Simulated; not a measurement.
AlB$_{2}$:
```yaml
crystal:
  lattice:
    - [3.00916, 0.00000, 0.00000]
    - [-1.50458, 2.60601, 0.00000]
    - [0.00000, 0.00000, 3.28022]
  atoms:
    - { symbol: Al, position: [0.00000, 0.00000, 0.00000] }
    - { symbol: B, position: [0.66667, 0.33333, 0.50000] }
    - { symbol: B, position: [0.33333, 0.66667, 0.50000] }
```

Relaxed with PBE.

### Question
Tabulate the valence density and the electron localisation function along the shortest B–B contact (1.74 Å), PBE (plane waves, PAW).

### Answer


| distance from B (Å) | density (e/Å³) | ELF |
|---|---|---|
| 0.17 | 0.41 | 0.01 |
| 0.26 | 0.58 | 0.06 |
| 0.35 | 0.73 | 0.21 |
| 0.43 | 0.84 | 0.44 |
| 0.52 | 0.89 | 0.66 |
| 0.61 | 0.90 | 0.79 |
| 0.69 | 0.88 | 0.86 |
| 0.78 | 0.86 | 0.89 |
| 0.87 | 0.85 | 0.90 |
| 0.96 | 0.86 | 0.89 |
| 1.04 | 0.88 | 0.86 |
| 1.13 | 0.90 | 0.79 |
| 1.22 | 0.89 | 0.66 |
| 1.30 | 0.84 | 0.44 |
| 1.39 | 0.73 | 0.21 |
| 1.48 | 0.58 | 0.06 |
| 1.56 | 0.41 | 0.01 |

The density is the valence pseudo-density with augmentation charge, so density and ELF within about 1 Å of a nucleus are not all-electron values.

Space group P6/mmm. The PBE relaxation kept the symmetry of its start; phonons on a q-mesh show no instability.

Potentials: the later of the program's two PAW sets.
